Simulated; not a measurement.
PbI2 (space group R-3m)

```yaml
crystal:
  lattice:
    - [2.28061, 1.31671, 7.09477]
    - [-2.28061, 1.31671, 7.09477]
    - [0.00000, -2.63342, 7.09477]
  atoms:
    - { symbol: Pb, position: [0.00000, 0.00000, 0.00000] }
    - { symbol: I, position: [0.75501, 0.75501, 0.75501] }
    - { symbol: I, position: [0.24499, 0.24499, 0.24499] }
```

Grid over V/V₀ and (c/a)/(c/a)₀, subscript 0 meaning the relaxed cell; the conventional c axis lies along z; no internal relaxation.

All values below come from r2SCAN+rVV10 (plane waves to 500 eV, PAW, scalar-relativistic). k mesh 9×9×9 (Γ-centred), Fermi-Dirac smearing 0.05 eV. Stress and pressure are positive under compression. As the atoms are clamped, bonds stretch with the cell, which overstates energies and stresses. PbI2 was relaxed with its symmetry unable to fall. Spin-orbit coupling is left out, though I and Pb are heavy.

```csv
σzz − σxx (GPa),V/V₀ = 0.960,V/V₀ = 0.980,V/V₀ = 1.000,V/V₀ = 1.020,V/V₀ = 1.040
(c/a)/(c/a)₀ = 0.880,1.25,1.27,1.28,1.30,1.30
(c/a)/(c/a)₀ = 0.940,0.73,0.72,0.72,0.71,0.70
(c/a)/(c/a)₀ = 1.000,0.04,0.02,0.00,-0.02,-0.04
(c/a)/(c/a)₀ = 1.060,-0.79,-0.82,-0.85,-0.87,-0.90
(c/a)/(c/a)₀ = 1.120,___,-1.80,-1.82,-1.85,___
```

Problem. Complete the blanks.

Solution. 
- (c/a)/(c/a)₀ = 1.120, V/V₀ = 0.960: -1.76
- (c/a)/(c/a)₀ = 1.120, V/V₀ = 1.040: -1.87

(Under strain, the slope of the energy per volume gives the stress and its curvature an elastic modulus.)
